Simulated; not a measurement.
**ScPd: stiffness from a series of strains**

```xyz
2
Lattice="3.2830 0.0000 0.0000 0.0000 3.2830 0.0000 0.0000 0.0000 3.2830" Properties=species:S:1:pos:R:3 pbc="T T T"
Sc    1.6415    1.6415    1.6415
Pd    0.0000    0.0000    0.0000
```

Atoms are numbered in the order listed.

The conventional cell has a = 3.283 Å, b = 3.283 Å, c = 3.283 Å, α = 90.00°, β = 90.00°, γ = 90.00°. Around Sc (atom 1) lie 8 Pd at 2.84 Å. Pd (atom 2) has 8 Sc at 2.84 Å as nearest neighbours.

The cell is COD entry 1523179, as deposited and not checked against the literature; nothing was relaxed.

Spin polarisation is left out, and whether a magnetic state lies lower isn't shown here.

Method: DFT, PBEsol, all-electron LAPW, scalar-relativistic.

Numerical set-up: a Γ-centred 12×12×12 k mesh, Fermi–Dirac smearing of 0.05 eV, basis error target 0.25 meV/atom, no spin polarisation.

The strain is applied along the Cartesian axes of the cell as listed (the other components stay zero). Fractional coordinates are held (clamped ions).

σ is the change of stress from the unstrained cell, whose pressure is -1.67 GPa (positive in compression); in σ tension is positive, so slopes are stress–strain coefficients at that pressure. In a metal the k mesh adds noise.

Only quantities that a quadratic follows smoothly over the whole series are listed; rougher ones are left out.

```
    εzz  σzz (GPa)  σxx (GPa)
-0.0200      -3.13      -2.09
 0.0000       0.00       0.00
 0.0100       1.61       0.90
 0.0200       3.16       1.75
```

Q: Fit the series and read off the stiffness at zero strain.

A: Least-squares fits y = p0 + p1 x + p2 x² to the rows give σzz (GPa): p1 = 157, p2 = 6.8; σxx (GPa): p1 = 95.9, p2 = -410. So C11 = 157 GPa and C12 = 96 GPa, which gives B = (C11 + 2 C12)/3 = 116 GPa.

Q: One run, at εzz = -0.0100, is withheld. Predict its row.

A: The fits give -1.56, -1.01; the run gave -1.62, -0.99.

Run times: 5 timed runs behind this (inputs of 2 atoms) took 19 to 79 s of wall time each (median 70 s), on one thread of Intel Xeon 6975P-C (Granite Rapids) or Intel Xeon Platinum 8375C (Ice Lake). Launch command: `dft run input.yaml --threads 1 --pin off --max-ram 3072MiB --backend cpu --events-out ev --progress --plain --runs-dir out`. The hosts were shared, so the times are rough. The program was a development build.
